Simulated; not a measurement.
AlCo:
```cif
data_AlCo
_chemical_formula_sum 'Al1 Co1'
_space_group_name_H-M_alt 'P 1'
_space_group_IT_number 1
_cell_length_a 2.82210
_cell_length_b 2.82210
_cell_length_c 2.82210
_cell_angle_alpha 90.000
_cell_angle_beta 90.000
_cell_angle_gamma 90.000
loop_
_space_group_symop_operation_xyz
  'x, y, z'
loop_
_atom_site_label
_atom_site_type_symbol
_atom_site_fract_x
_atom_site_fract_y
_atom_site_fract_z
_atom_site_occupancy
Al1 Al 0.00000 0.00000 0.00000 1
Co1 Co 0.50000 0.50000 0.50000 1
```

Relaxed with r²SCAN.

Q: Decompose the optical modes at the zone centre into irreducible representations, and say which are infrared and Raman allowed.

A: Point group m-3m: Γ_opt = T1u. Infrared: T1u. Raman: none.

Q: Assign frequencies (DFPT, r²SCAN in a plane-wave PAW code).

A: T1u 348 cm⁻¹.

Space group Pm-3m (CsCl type). Symmetry was held in the r²SCAN relaxation. No spin polarisation was allowed. As this level gives no gap, phonon frequencies hold no LO–TO term and depend on the k-mesh and smearing (Fermi–Dirac, 0.1 eV here).

Potentials: the earlier of the program's two PAW sets.
